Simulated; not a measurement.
Input file for the unnamed code:

Unnamed-code input:
```yaml
crystal:
  lattice:
    - [-1.8894278887, 1.8894278887, 4.2423544975]
    - [1.8894278887, -1.8894278887, 4.2423544975]
    - [1.8894278887, 1.8894278887, -4.2423544975]
  atoms:
    - { symbol: Al, position: [0.5, 0.5, 0.0] }
    - { symbol: Al, position: [0.75, 0.25, 0.5] }
    - { symbol: Al, position: [0.25, 0.75, 0.5] }
    - { symbol: Ti, position: [0.0, 0.0, 0.0] }
kpoints:
  mp_grid: { grid: [15, 15, 15] }
  band_path:
    path:
      - [[0.0, 0.0, 0.0], [0.0, 0.0, 0.5], [0.25, 0.25, 0.25], [0.0, 0.5, 0.0], [0.0, 0.0, 0.0], [0.5, 0.5, -0.5], [0.2995891586, 0.7004108414, -0.2995891586]]  # Γ-X-P-N-Γ-M-S
      - [[-0.2995891586, 0.2995891586, 0.2995891586], [0.0, 0.0, 0.0]]  # S_0-Γ
      - [[0.0, 0.0, 0.5], [-0.0991783172, 0.0991783172, 0.5]]  # X-R
      - [[0.5, 0.5, -0.0991783172], [0.5, 0.5, -0.5]]  # G-M
    npoints: 12
basis: { xc_grid: 2 }
hamiltonian:
  xc: lda
  pseudopotentials: { kind: paw }
scf:
  n_extra_bands: 8
  convergence: { dr2_threshold: 0.0000000001 }
  occupations: { method: gaussian, width: 0.1 }
checkpoint: { write: metal.run }
output:
  forces: true
  stress: true
  eigenvalues: true
  cutoff_correction: 700 eV
  dos:
    e_range: [-15.0, 12.0]
    de: 0.05
    nscf_kmesh: { grid: [23, 23, 23] }
    projected: { site_lists: { cell: [Al, Ti] } }
```

Output (shortened):

```
Pseudopotentials: kind: paw
Pseudopotential: Al, paw, valence charge 3
Pseudopotential: Ti, paw, valence charge 12
Functional definition: SPW92
Crystal: 4 atoms, lattice volume = 60.580 Å³
Basis set: ecut = 420 eV, 1195 PW (Γ), exchange–correlation on 72×72×72 points (8 copies of the dense FFT grid, shifted against one another)
Bands: 19, of which v1, the nominal top of the filled ones, is band 11 counted from 1 (10 counted from 0)
Symmetry: 16 space group operations
Space group: I4/mmm (ITA 139), of the structure as read, at distance tolerance 3.9e-5 Å
k-points: 288 of 3375
PAW frozen core: Al, regenerated for the run's functional, and the local potential with it
PAW frozen core: Ti, regenerated for the run's functional, and the local potential with it
Initial wavefunctions: pseudopotential atomic-orbital guess
Eigensolver: davidson
Functional: x = slater, c = lda
SCF iter   1: F=—  HF=-3990.611431 eV  |F-HF|=—  |Δ(HF+E_count)|=         —  Δρ=4.33e-3  dr2=8.00e-3  ethr=1.77e-3  ⟨swp⟩=6.2  Hψ=31538  notcnv=0  defer=2
all-band conjugate gradients solve this SCF's bands
preconditioner: auto → Kerker (q_TF=auto, 2.287 Å⁻¹)
SCF iter   2: F=—  HF=-3990.609885 eV  |F-HF|=—  |Δ(HF+E_count)|=   1.55e-3  Δρ=2.52e-3  dr2=3.07e-3  ethr=3.81e-5  ⟨swp⟩=1.0  Hψ=7776  notcnv=0  defer=4
SCF iter   3: F=—  HF=-3990.609075 eV  |F-HF|=—  |Δ(HF+E_count)|=   8.10e-4  Δρ=4.11e-4  dr2=1.64e-4  ethr=1.46e-5  ⟨swp⟩=2.4  Hψ=6760  notcnv=0  defer=4
SCF iter   4: F=—  HF=-3990.609034 eV  |F-HF|=—  |Δ(HF+E_count)|=   4.08e-5  Δρ=5.81e-5  dr2=2.07e-6  ethr=7.80e-7  ⟨swp⟩=1.7  Hψ=5112  notcnv=0  defer=4
SCF iter   5: F=—  HF=-3990.609035 eV  |F-HF|=—  |Δ(HF+E_count)|=   4.92e-7  Δρ=1.47e-5  dr2=8.56e-8  ethr=9.87e-9  ⟨swp⟩=2.7  Hψ=7605  notcnv=0  defer=4
SCF iter   6: F=—  HF=-3990.609035 eV  |F-HF|=—  |Δ(HF+E_count)|=   1.16e-8  Δρ=5.43e-6  dr2=2.58e-8  ethr=4.08e-10  ⟨swp⟩=2.8  Hψ=7912  notcnv=0  defer=4
SCF iter   7: F=—  HF=-3990.609035 eV  |F-HF|=—  |Δ(HF+E_count)|=   3.87e-9  Δρ=7.65e-7  dr2=5.62e-10  ethr=1.23e-10  ⟨swp⟩=1.7  Hψ=5156  notcnv=0  defer=4
SCF iter   8: F=-3990.609035 eV  HF=-3990.609035 eV  |F-HF|=9.09e-12  |Δ(HF+E_count)|=  7.50e-11  Δρ=1.22e-7  dr2=9.75e-12  ethr=1.00e-12  ⟨swp⟩=7.3  Hψ=22743  notcnv=0
SCF 1 converged in 8 iterations: F = -3990.609035 eV  dr2 = 9.75e-12
NSCF: frozen V_eff on 112 k-points
NSCF: frozen V_eff on 936 k-points
SCF converged after 8 iterations
Free energy (F): -3990.609035 eV
Harris-Foulkes:  -3990.609035 eV  (|F-HF|=9.09e-12)
Internal energy: -3990.600877 eV  (E = F + TS)
E sigma→0 (E₀):  -3990.604956 eV
Entropy (-TS):   -0.008158 eV (-2.040 meV/atom)
Estimated correction to a cutoff of 700 eV: -0.002911 eV
Fermi energy:    9.821966 eV
--- Per-component energies (eV) ---
  E_band       = -144.314299
  E_kinetic    = 346.684099
  E_local      = -1178.915556  (includes V_loc(G=0)·N_el)
  E_nonlocal   = 46.577815
  E_hartree    = 519.697993
  E_xc         = -217.195907
  E_vxc        = -212.735678  (∫ρ·V_xc dr)
  E_paw        = -2330.259828  (= ΣΔE_a)
  E_vpaw       = -185.321162  (= ΣTr[D̂ρ^β])
  E_aug_tail   = 0.000087  (compensation charges beyond the density's cutoff)
  E_ewald      = -1177.682680
  E_core_change = 0.493100  (= ΣΔE_core)
  E_smearing   = -0.008158  (= −TS)
  E_closure    = 0.000000  (closes the sum)
  Σ components = -3990.609035   (vs F -3990.609035, Δ=0.00e0)
  [band-id]    e_kinetic+e_local+e_nonlocal+2·e_hartree+e_vxc+e_vpaw+e_augmentation_tail = -144.314409   (vs E_band -144.314299, Δ=-1.10e-4)
--- Forces (eV/Å), atoms counted from 1 ---
  atom   1  Al     0.00000000     0.00000000     0.00000000
  atom   2  Al     0.00000000     0.00000000     0.00000000
  atom   3  Al     0.00000000     0.00000000     0.00000000
  atom   4  Ti     0.00000000     0.00000000     0.00000000
  max |Σ_I F_I| component: 6.94e-18 eV/Å
--- Stress (GPa, compression-positive) ---
       -0.001593       0.000000       0.000000
        0.000000      -0.001593       0.000000
        0.000000       0.000000      -0.000952
  P = ⅓ Tr σ = -0.0014 GPa (-0.014 kbar)
  The stress holds the Pulay correction. Without it, at fixed plane waves, as pw.x and ABINIT print it: P = -0.0685 GPa
  The stress includes an estimate of the error left by incomplete SCF convergence (largest component 0.0000 GPa).
--- Band table (eV; the first three rows and the last of 288) ---
  k-point 0: bands = ["-45.9253", "-22.5630", "-22.5630", "-22.4858", "-0.4152", "6.9083", "7.1921", "8.3528", "8.5808", "8.5808", "10.6882", "11.6845", "11.6845", "12.1366", "12.4364", "13.7879", "13.7879", "13.7893", "16.3754"]
  k-point 1: bands = ["-45.9252", "-22.5645", "-22.5642", "-22.4856", "-0.3198", "6.9895", "7.1254", "8.2605", "8.2948", "8.5940", "10.2632", "11.7800", "11.8144", "11.9715", "12.6952", "13.7627", "13.9582", "14.2386", "16.7183"]
  k-point 2: bands = ["-45.9248", "-22.5686", "-22.5677", "-22.4850", "-0.0359", "6.9519", "7.2175", "7.6688", "8.0369", "8.6140", "9.4205", "11.7909", "11.9749", "11.9760", "13.0306", "13.6856", "14.6744", "15.2560", "15.6265"]
  k-point 287: bands = ["-45.9251", "-22.5647", "-22.5632", "-22.4895", "1.2766", "2.2020", "7.4944", "8.7842", "8.9499", "9.9291", "10.4751", "10.5422", "10.8421", "13.1222", "14.8370", "15.9798", "16.1086", "16.1590", "16.3859"]
  band table: 19 of 19 bands, residual norms ≤ 1.0e-3 eV
```

Cost: about 70 core-seconds (a rough figure) on shared cores.

The cell was relaxed with LDA under the symmetry of its start; of distortions, only those at the zone centre were tested. No spin polarisation was allowed. Axis ratios of metals converge slowly with the k-mesh, so a and c are less sure than the volume.

Potentials: the later of the program's two PAW sets.

The unnamed code is a plane-wave DFT program.
